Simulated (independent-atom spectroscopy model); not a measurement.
# X-ray reflectivity of PbS / GaP / W / SiC

Model calculation of the specular X-ray reflectivity by Parratt recursion with Névot-Croce roughness and Henke factors; no beam divergence or background; θ is the grazing angle of incidence, not 2θ. Photon energy 8047.8 eV; layers from the top.

```
layer  density (g/cm³)  thickness (nm)  roughness of its top (nm)
  PbS             6.49            48.9                       0.75
  GaP              3.7            20.2                       0.24
    W             18.4            38.9                        0.6
  SiC             3.21       substrate                       0.42
```

(θ (°), log₁₀ R): (0.060, -0.02), (0.070, -0.02), (0.080, -0.02), (0.090, -0.03), (0.100, -0.03), (0.110, -0.03), (0.120, -0.03), (0.130, -0.04), (0.140, -0.04), (0.150, -0.05), (0.160, -0.05), (0.170, -0.05), (0.180, -0.06), (0.190, -0.06), (0.200, -0.07), (0.210, -0.07), (0.220, -0.08), (0.230, -0.09), (0.240, -0.09), (0.250, -0.10), (0.260, -0.11), (0.270, -0.13), (0.280, -0.14), (0.290, -0.16), (0.300, -0.19), (0.310, -0.23), (0.320, -0.30), (0.330, -0.41), (0.340, -0.54), (0.350, -0.63), (0.360, -0.90), (0.370, -0.86), (0.380, -0.81), (0.390, -1.40), (0.400, -1.19), (0.410, -0.78), (0.420, -0.95), (0.430, -2.08), (0.440, -1.31), (0.450, -0.83), (0.460, -0.84), (0.470, -1.24), (0.480, -1.77), (0.490, -1.05), (0.500, -0.85), (0.510, -1.00), (0.520, -1.54), (0.530, -1.39), (0.540, -1.03), (0.550, -1.04), (0.560, -1.34), (0.570, -1.93), (0.580, -1.68), (0.590, -1.34), (0.600, -1.24), (0.610, -1.42), (0.620, -1.99), (0.630, -2.40), (0.640, -1.91), (0.650, -1.59)

The reflectivity stays below one half from 0.33° on. Away from its ends the grid shows 7 minima deeper than 0.02 in log₁₀ R, and log₁₀ R is -1.6 at 0.65°.
